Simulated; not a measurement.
AlN (rock salt), relaxed with PBEsol (plane waves, PAW): a = b = c = 4.045 Å, α = β = γ = 90.00°.

* **gap (eV)**: 4.55
* **ΔH_f (eV/atom)**: -1.36
* **B₀ by P(V) fit (GPa)**: 262
* **K_Hill (GPa)**: 263
* **G_Hill (GPa)**: 228
* **electron conductivity mass (mₑ)**: 0.39
* **Θ_D (K)**: 1200

The same phase is relaxed and computed with r²SCAN in the same code. What are the cell and these values now?

a = 4.037 Å, b = 4.037 Å, c = 4.037 Å, α = 90.00°, β = 90.00°, γ = 90.00°.

- gap (eV): 5.52
- ΔH_f (eV/atom): -1.46
- B₀ by P(V) fit (GPa): 276
- K_Hill (GPa): 276
- G_Hill (GPa): 241
- electron conductivity mass (mₑ): 0.39
- Θ_D (K): 1240

Not the usual ambient phase: AlN, rock salt. All cells were relaxed under the symmetry of their starts (and spin orders); stability against distortions was not tested throughout.

Potentials: the earlier of the program's two PAW sets. The files were generated under PBE; for other functionals the program regenerates the frozen cores, and for LDA and PBEsol the local potential too.

The program is a plane-wave DFT code.

Formation energies count from the lowest solids of the elements computed at the same level, not from gases.
